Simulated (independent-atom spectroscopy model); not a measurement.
Calculated for a thin film: kinematic factor at the mean atomic weight, Rutherford cross section in the laboratory frame with L'Ecuyer screening, area = atoms × cross section. Energy loss, isotope splitting and nuclear resonances are left out, resolution is ideal, and atoms about as light as the ion give no peak. Conditions: 1.5 MeV ⁴He ions, scattering angle 170°.

Question: Which composition gives this spectrum?

```
energy (keV)  relative intensity
         110                 1.3
         544                45.7
         895                35.3
        1123               100.0
```

In this model the signal per atom, relative to the largest, is 0.00658 for the peak at 110, 0.0915 for the peak at 544, 0.353 for the peak at 895, 1.00 for the peak at 1123.

A. LiMnPO₄
B. LiMnP₂O₇
C. Li₂MnPO₅
D. Li₂Mn₃P₄O₁₄

Answer: C. Assignments: 110 Li, 544 O, 895 P, 1123 Mn. Intensity over signal per atom gives Li 1.3/0.00658 ≈ 200, O 45.7/0.0915 ≈ 500, P 35.3/0.353 ≈ 100, Mn 100.0/1.00 ≈ 100, in the ratio 2 : 5 : 1 : 1.
